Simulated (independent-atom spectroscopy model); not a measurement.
Line intensities are computed for a thin foil, without absorption or detector efficiency. Only a fixed set of main lines is modelled (Kα, Kβ; from Sc Lℓ, Lη, Lα, Lβ1-4,6,15, Lγ1-3; from Gd Mα and Mβ, which are rough), and Siegbahn partners within 80 eV are merged at their weighted mean. Lines under 0.5 % are left out. Conditions: 80 keV beam, spectrum up to 20 keV.

Q: Every element of the compound shows at least one peak. Which elements are present, and in what ratio?

```
energy (keV)  relative intensity
       0.525               100.0
       1.773                76.0
       1.834                23.9
       3.690                43.9
       4.013                 5.5
       7.387                 1.7
       8.391                36.4
       9.525                 2.4
       9.672                15.9
       9.819                 3.0
       9.960                 6.5
      11.285                 3.0
      11.646                 1.4
```

In this model the signal per atom, relative to the largest, is 0.329 for the peak at 0.525, 1.00 for the peak at 1.773, 0.578 for the peak at 3.690.

A: CaWO₄. Assignments: 0.525 O Kα1,2, 1.773 W Mα1,2, 1.834 W Mβ, 3.690 Ca Kα1,2, 4.013 Ca Kβ1,3, 7.387 W Lℓ, 8.391 W Lα1,2, 9.525 W Lβ4, 9.672 W Lβ1, 9.819 W Lβ3, 9.960 W Lβ2,15, 11.285 W Lγ1, 11.646 W Lγ2,3. Intensity over signal per atom gives O 100.0/0.329 ≈ 300, W 76.0/1.00 ≈ 76, Ca 43.9/0.578 ≈ 76, in the ratio 4 : 1 : 1.
